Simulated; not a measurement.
SnS:
```
SnS
1.0
    0.00000     2.92228     2.92228
    2.92228     0.00000     2.92228
    2.92228     2.92228     0.00000
S Sn
1 1
Direct
  0.00000   0.00000   0.00000
  0.50000   0.50000   0.50000
```

Relaxed with PBE. Special points in fractions of this cell's reciprocal vectors: Γ (0.000, 0.000, 0.000); X (0.500, 0.000, 0.500); U (0.625, 0.250, 0.625); K (0.375, 0.375, 0.750); L (0.500, 0.500, 0.500); W (0.500, 0.250, 0.750).

Problem. List the band energies nearest the Fermi level at these points for DFT-PBE with PAW potentials.

Solution. In eV from the Fermi level; about four levels below and three above (degenerate sets whole), none deeper than 8.9 eV; points with the same levels are listed once.

| k | below | above |
|---|---|---|
| Γ | -5.11 -2.73 -2.73 -2.73 | 4.51 4.51 4.51 |
| X | -6.06 -5.90 -4.07 -4.07 | 2.89 5.12 5.12 |
| U | -7.22 -5.48 -3.61 -2.75 | 2.86 3.44 4.65 |
| L | -8.35 -2.52 -2.52 -0.18 | 0.34 1.25 1.25 |
| W | -7.10 -5.12 -5.12 -1.28 | 1.53 4.19 4.19 |

Space group Fm-3m (rock salt). The workflow started from an entry of the Crystallography Open Database (COD), which files this formula under 3 space groups. It is not the phase usual at ambient conditions (space group No. 62). The cell keeps a stress of up to 0.2 GPa. The PBE relaxation kept the symmetry of its start; whether a distortion lowers the energy is not shown. The Fermi level of a semimetal is unsure by some 0.05 eV on such meshes. Scalar-relativistic: spin–orbit coupling is off unless named, which matters more the heavier the elements.

Potentials: the later of the program's two PAW sets.
